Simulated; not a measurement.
A geometry of Be away from equilibrium: step 2 of the relaxation of a relaxed Be cell displaced along its unstable phonon at q = (½, ½, 0) of its primitive reciprocal cell (418i cm⁻¹), largest move 0.15 Å. All values below come from PBE (plane waves to 420 eV, PAW, scalar-relativistic). Γ-centred k-mesh 11×11×11 on the run's cell (coarser than for final values), Fermi–Dirac smearing 0.05 eV. The plane waves were selected for a different cell earlier on the path.

```yaml
crystal:
  lattice:
    - [0.00000, 4.83230, 4.84092]
    - [2.41615, 2.41615, 4.84092]
    - [2.41615, 2.41615, 0.00000]
  atoms:
    - { symbol: Be, position: [0.92950, 0.82050, 0.82050] }
    - { symbol: Be, position: [0.57050, 0.67950, 0.67950] }
    - { symbol: Be, position: [0.07050, 0.42950, 0.57050] }
    - { symbol: Be, position: [0.42950, 0.57050, 0.42950] }
```

**Question.** What forces act on the atoms (eV/Å)?

**Answer.** 
```
atom     Fx     Fy    Fz
----  -----  -----  ----
Be1    1.29   0.00  0.00
Be2   -1.29   0.00  0.00
Be3    0.00   1.29  0.00
Be4    0.00  -1.29  0.00
```

The path ends in Im-3m (No. 229) (bcc (W type)). No spin polarisation in the result.

The run could not lose the symmetry of its start, so the end can be a saddle point.

The end of the path is a generated cell of Be: the first start was made by placing the elements on the sites of a structure type, and the end was not matched to a known phase here, so it may be hypothetical. Known forms of Be include space group No. 194.
